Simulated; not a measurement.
A starting guess for InRh₃N:

```
CELL_PARAMETERS angstrom
      3.93160     0.00000     0.00000
      0.00000     3.93160     0.00000
      0.00000     0.00000     3.93160
ATOMIC_POSITIONS crystal
  In 0.00000 0.00000 0.00000
  Rh 0.00000 0.50000 0.50000
  Rh 0.50000 0.00000 0.50000
  Rh 0.50000 0.50000 0.00000
  N  0.50000 0.50000 0.50000
```

Spin-polarised; directions of the starting spins, atom by atom: 0 ↑ ↑ ↑ 0.

Q: What pressure does the unnamed program at the PBEsol level (PAW) find here?

A: 29.7 GPa.

Q: Cell and atoms are relaxed under the start's symmetry. What changes?

A: The volume grows by 10.4 % and the energy changes by -107 meV/atom; space group Pm-3m. Structure at the end of this first relaxation, on a coarse k-mesh:
```
CELL_PARAMETERS angstrom
      4.06362     0.00000     0.00000
      0.00000     4.06362     0.00000
      0.00000     0.00000     4.06362
ATOMIC_POSITIONS crystal
  In 0.00000 0.00000 0.00000
  Rh 0.00000 0.50000 0.50000
  Rh 0.50000 0.00000 0.50000
  Rh 0.50000 0.50000 0.00000
  N  0.50000 0.50000 0.50000
```

The start of the workflow was typed in or built on a structure type; neither database checked (COD, Materials Project) lists it. Whether it is the stable phase at ambient conditions was not checked. The cell was relaxed with PBEsol under the symmetry of its start; whether a distortion lowers the energy is not shown. This relaxation began spin-polarised and ended with a small moment of 0.71 μB per cell; whether this is the lowest magnetic state was not checked.

Potentials: the earlier of the program's two PAW sets. The files were generated under PBE; for other functionals the program regenerates the frozen cores, and for LDA and PBEsol the local potential too.
